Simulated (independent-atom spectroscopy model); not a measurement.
Simulated survey. Each area is atoms × Dirac-Hartree-Slater cross section × dipole angular factor (unpolarised light) × TPP-2M mean free path, with flat transmission and tabulated elemental binding energies, so there are no chemical shifts. The TPP-2M gap parameter is set to 0, which shortens the paths if the solid is an insulator. At this photon energy non-dipole terms are ignored and TPP-2M is extrapolated. Listed are full shells bound by more than 14 eV, with kinetic energy above 150 eV and area above 1 % of the strongest (a doublet is listed only if both partners pass the cuts on binding and kinetic energy, and then whole if its stronger partner passes 1 %); Auger lines and the 2s levels of N, O and F are left out, and shallow levels are bands in real solids. Conditions: photon energy 5414.7 eV, 54.7° between source and analyser; density 8.895 g/cm³.

Question: Which composition gives this spectrum?

```csv
binding energy (eV),relative intensity
23.8,3.9
26.9,3.0
50.9,1.3
55.7,0.74
87.1,1.1
92.6,5.6
119.0,3.0
157.0,6.4
159.3,2.7
162.3,5.2
335.2,2.5
340.5,1.8
440.1,28.6
464.0,21.3
532.0,5.2
532.3,7.9
559.9,4.3
671.6,5.1
678.8,26.1
805.2,13.1
939.0,10.2
2580.0,100.0
2688.0,71.9
3173.0,29.9
3177.0,57.8
3330.0,15.7
3604.0,11.4
3696.0,21.9
3999.0,12.8
```

In this model the signal per atom, relative to the largest, is 1.00 for the peak at 2580.0, 0.597 for the peak at 3173.0, 0.0258 for the peak at 532.0.

A. Bi₂Pd₃O₂
B. Bi₂PdO₄
C. BiPd₂O₄
D. Bi₂Pd₂O₅

Answer: B. Assignments: 23.8 Bi 5d5/2, 26.9 Bi 5d3/2, 50.9 Pd 4p3/2, 55.7 Pd 4p1/2, 87.1 Pd 4s, 92.6 Bi 5p3/2, 119.0 Bi 5p1/2, 157.0 Bi 4f7/2, 159.3 Bi 5s, 162.3 Bi 4f5/2, 335.2 Pd 3d5/2, 340.5 Pd 3d3/2, 440.1 Bi 4d5/2, 464.0 Bi 4d3/2, 532.0 O 1s, 532.3 Pd 3p3/2, 559.9 Pd 3p1/2, 671.6 Pd 3s, 678.8 Bi 4p3/2, 805.2 Bi 4p1/2, 939.0 Bi 4s, 2580.0 Bi 3d5/2, 2688.0 Bi 3d3/2, 3173.0 Pd 2p3/2, 3177.0 Bi 3p3/2, 3330.0 Pd 2p1/2, 3604.0 Pd 2s, 3696.0 Bi 3p1/2, 3999.0 Bi 3s. Intensity over signal per atom gives Bi 100.0/1.00 ≈ 100, Pd 29.9/0.597 ≈ 50, O 5.2/0.0258 ≈ 200, in the ratio 2 : 1 : 4.
